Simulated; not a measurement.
Input file for the unnamed code:

Unnamed-code input:
```yaml
crystal:
  lattice:
    - [0.0, 3.1904585473, 3.1904585473]
    - [3.1904585473, 0.0, 3.1904585473]
    - [3.1904585473, 3.1904585473, 0.0]
  atoms:
    - { symbol: Cs, position: [0.0, 0.0, 0.0] }
    - { symbol: H, position: [0.5, 0.5, 0.5] }
kpoints:
  mp_grid: { grid: [8, 8, 8] }
  band_path:
    path:
      - [[0.0, 0.0, 0.0], [0.5, 0.0, 0.5], [0.625, 0.25, 0.625]]  # Γ-X-U
      - [[0.375, 0.375, 0.75], [0.0, 0.0, 0.0], [0.5, 0.5, 0.5], [0.5, 0.25, 0.75], [0.5, 0.0, 0.5]]  # K-Γ-L-W-X
      - [VBM, CBM]
    npoints: 18
hamiltonian:
  xc: r2scan
  pseudopotentials: { kind: paw }
scf:
  n_extra_bands: 8
  convergence: { dr2_threshold: 0.0000000001 }
  occupations: { method: fixed }
checkpoint: { write: static.run }
output:
  forces: true
  stress: true
  eigenvalues: true
  cutoff_correction: 700 eV
  dos:
    e_range: [-15.0, 12.0]
    de: 0.05
    nscf_kmesh: { grid: [11, 11, 11] }
    projected: { site_lists: { cell: [Cs, H] } }
```

Output (shortened):

```
Pseudopotentials: kind: paw
Pseudopotential: Cs, paw, valence charge 9
Pseudopotential: H, paw, valence charge 1
Functional definition: r2SCAN
Crystal: 2 atoms, lattice volume = 64.952 Å³
Basis set: ecut = 500 eV, 1639 PW (Γ), exchange–correlation on 144×144×144 points (64 copies of the dense FFT grid, shifted against one another)
Bands: 13, of which v1, the nominal top of the filled ones, is band 5 counted from 1 (4 counted from 0)
Symmetry: 48 space group operations
Space group: Fm-3m (ITA 225), of the structure as read, at distance tolerance 4.0e-5 Å
k-points: 29 of 512
PAW frozen core: Cs, regenerated for the run's functional
Initial wavefunctions: pseudopotential atomic-orbital guess
Eigensolver: davidson
Functional: x = r2scan, c = r2scan; τ floored in thin density (d = 2e-4 eV/Å³)
SCF iter   1: F=—  HF=-5702.386759 eV  |F-HF|=—  |Δ(HF+E_count)|=         —  Δρ=3.48e-3  dr2=1.12e-2  dr2_τ=7.15e-4  ethr=1.77e-3  ⟨swp⟩=4.8  Hψ=2054  notcnv=0  defer=166
all-band conjugate gradients solve this SCF's bands
preconditioner: auto → none
SCF iter   2: F=—  HF=-5702.390508 eV  |F-HF|=—  |Δ(HF+E_count)|=   3.75e-3  Δρ=9.78e-4  dr2=3.76e-4  dr2_τ=7.70e-5  ethr=1.12e-4  ⟨swp⟩=2.2  Hψ=799  notcnv=0  defer=168
SCF iter   3: F=—  HF=-5702.390640 eV  |F-HF|=—  |Δ(HF+E_count)|=   1.32e-4  Δρ=3.87e-4  dr2=4.49e-5  dr2_τ=9.33e-6  ethr=3.76e-6  ⟨swp⟩=2.1  Hψ=508  notcnv=0  defer=169
SCF iter   4: F=—  HF=-5702.390690 eV  |F-HF|=—  |Δ(HF+E_count)|=   4.99e-5  Δρ=4.95e-5  dr2=7.17e-7  dr2_τ=5.62e-8  ethr=4.49e-7  ⟨swp⟩=2.7  Hψ=518  notcnv=0  defer=165
SCF iter   5: F=—  HF=-5702.390691 eV  |F-HF|=—  |Δ(HF+E_count)|=   1.15e-6  Δρ=5.80e-6  dr2=1.10e-8  dr2_τ=1.21e-9  ethr=7.17e-9  ⟨swp⟩=2.1  Hψ=446  notcnv=0  defer=108
SCF iter   6: F=—  HF=-5702.390691 eV  |F-HF|=—  |Δ(HF+E_count)|=   2.71e-8  Δρ=1.10e-6  dr2=3.91e-10  dr2_τ=6.12e-11  ethr=1.10e-10  ⟨swp⟩=2.0  Hψ=457  notcnv=0  defer=108
SCF iter   7: F=-5702.390691 eV  HF=-5702.390691 eV  |F-HF|=3.64e-11  |Δ(HF+E_count)|=   1.36e-9  Δρ=1.67e-7  dr2=9.42e-12  dr2_τ=2.22e-12  ethr=1.00e-12  ⟨swp⟩=12.1  Hψ=3090  notcnv=0
SCF 1 converged in 7 iterations: F = -5702.390691 eV  dr2 = 9.42e-12
NSCF: frozen V_eff on 16 k-points
NSCF: frozen V_eff on 16 k-points
NSCF: frozen V_eff on 6 k-points
NSCF: frozen V_eff on 3 k-points
NSCF: frozen V_eff on 3 k-points
NSCF: frozen V_eff on 3 k-points
NSCF: frozen V_eff on 3 k-points
NSCF: frozen V_eff on 129 k-points
NSCF: frozen V_eff on 56 k-points
SCF converged after 7 iterations
Free energy (F): -5702.390691 eV
Harris-Foulkes:  -5702.390691 eV  (|F-HF|=3.64e-11)
Internal energy: -5702.390691 eV  (E = F + TS)
E sigma→0 (E₀):  -5702.390691 eV
Estimated correction to a cutoff of 700 eV: -0.000327 eV
Fermi energy:    3.038706 eV
--- Per-component energies (eV) ---
  E_band       = -65.720937
  E_kinetic    = 155.537089
  E_local      = -265.113139  (includes V_loc(G=0)·N_el)
  E_nonlocal   = 30.523174
  E_hartree    = 88.477448
  E_xc         = -171.825542
  E_vxc        = -150.518315  (∫ρ·V_xc dr)
  E_paw        = -5093.698717  (= ΣΔE_a)
  E_vpaw       = -20.289413  (= ΣTr[D̂ρ^β])
  E_aug_tail   = -0.000368  (compensation charges beyond the density's cutoff)
  E_vtau       = 7.185182  (kinetic-family band-sum trace: ∫τ·v_τ [+ j·A + Jᵃ·Aᵃ] dr)
  E_ewald      = -446.340516
  E_core_change = 0.049879  (= ΣΔE_core)
  E_smearing   =  0.000000  (= −TS)
  E_closure    =  0.000000  (closes the sum)
  Σ components = -5702.390691   (vs F -5702.390691, Δ=0.00e0)
  [band-id]    e_kinetic+e_local+e_nonlocal+2·e_hartree+e_vxc+e_vpaw+e_augmentation_tail+e_vtau = -65.720894   (vs E_band -65.720937, Δ=4.34e-5)
--- Forces (eV/Å), atoms counted from 1 ---
  atom   1  Cs     0.00000000     0.00000000     0.00000000
  atom   2  H      0.00000000     0.00000000     0.00000000
  max |Σ_I F_I| component: 0.0 eV/Å
--- Stress (GPa, compression-positive) ---
       -0.007883       0.000000       0.000000
        0.000000      -0.007883       0.000000
        0.000000       0.000000      -0.007883
  P = ⅓ Tr σ = -0.0079 GPa (-0.079 kbar)
  The stress holds the Pulay correction. Without it, at fixed plane waves, as pw.x and ABINIT print it: P = -0.0127 GPa
  The stress includes an estimate of the error left by incomplete SCF convergence (largest component -0.0001 GPa).
--- Band table (eV; the first three rows and the last of 29) ---
  k-point 0: bands = ["-19.0083", "-5.1112", "-5.1112", "-5.1112", "1.4081", "8.7427", "8.7427", "8.7427", "9.3812", "10.6565", "10.6565", "11.7570", "12.9388"]
  k-point 1: bands = ["-18.9967", "-5.2493", "-5.1249", "-5.1249", "1.6375", "8.1796", "8.8548", "8.8548", "9.1961", "10.2825", "10.2825", "12.4410", "13.7409"]
  k-point 2: bands = ["-18.9685", "-5.5562", "-5.1574", "-5.1574", "2.1865", "7.0508", "8.7876", "8.7876", "9.3665", "10.3177", "10.3177", "13.8905", "15.3115"]
  k-point 28: bands = ["-18.9020", "-5.6044", "-5.6044", "-5.4232", "2.3258", "7.6112", "7.6112", "8.8048", "11.9996", "12.4640", "12.4750", "12.4750", "13.3288"]
  band table: 13 of 13 bands, residual norms ≤ 1.0e-3 eV
```

Cost: very roughly 12 core-seconds on shared cores.

The workflow started from a Materials Project entry (that database holds measured and hypothetical structures alike); the Crystallography Open Database files this formula in space group No. 225, but the cells were not matched. Its standing as an ambient phase is unchecked. Symmetry was held in the r²SCAN relaxation; phonons on a q-mesh show no instability. Spin–orbit coupling is left out wherever it is not named.

Potentials: the later of the program's two PAW sets.

The unnamed code is a plane-wave DFT program.
